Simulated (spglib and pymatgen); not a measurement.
# Ca(ZnP)$_{2}$: one structure

A powder of Ca(ZnP)₂ is trigonal.

Simulated powder pattern, Co Kα, λ = 1.79026 Å (kinematic, ideal powder, no thermal factors, no anomalous dispersion; the 18 strongest lines at most, above 1 %, up to 2θ = 90°):

| 2θ (°) | I/Imax (%) |
|---|---|
| 15.10 | 35 |
| 29.83 | 24 |
| 30.47 | 2.5 |
| 33.60 | 100 |
| 43.17 | 96 |
| 46.43 | 20 |
| 52.95 | 81 |
| 55.39 | 8.5 |
| 56.17 | 36 |
| 61.97 | 3.1 |
| 64.19 | 15 |
| 70.62 | 22 |
| 71.63 | 7.4 |
| 73.04 | 30 |
| 80.84 | 13 |
| 85.85 | 2.7 |
| 87.83 | 12 |
| 89.75 | 15 |

Q: What lattice and cell parameters give these lines?

A: Centring P, a = b = 4.015 Å, c = 6.813 Å, α = β = 90.00°, γ = 120.00°. Lines: 15.10° (0001), 29.83° (1 0 -1 0), 30.47° (0002), 33.60° (1 0 -1 1)+(0 1 -1 1), 43.17° (0 1 -1 2)+(1 0 -1 2), 46.43° (0003), 52.95° (1 1 -2 0), 55.39° (1 1 -2 1), 56.17° (0 1 -1 3)+(1 0 -1 3), 61.97° (2 0 -2 0), 64.19° (0 2 -2 1)+(2 0 -2 1), 70.62° (2 0 -2 2)+(0 2 -2 2), 71.63° (1 0 -1 4)+(0 1 -1 4), 73.04° (1 1 -2 3), 80.84° (2 0 -2 3)+(0 2 -2 3), 85.85° (2 1 -3 0), 87.83° (2 1 -3 1)+(1 2 -3 1), 89.75° (0 1 -1 5)+(1 0 -1 5). The structure behind the pattern has space group P-3m1 (No. 164); the lines alone need not fix it.

The structure is the DFT-relaxed one (GGA, GGA+U or r2SCAN) of Materials Project entry mp-9569. By spglib and pymatgen, symprec 0.01 Å.
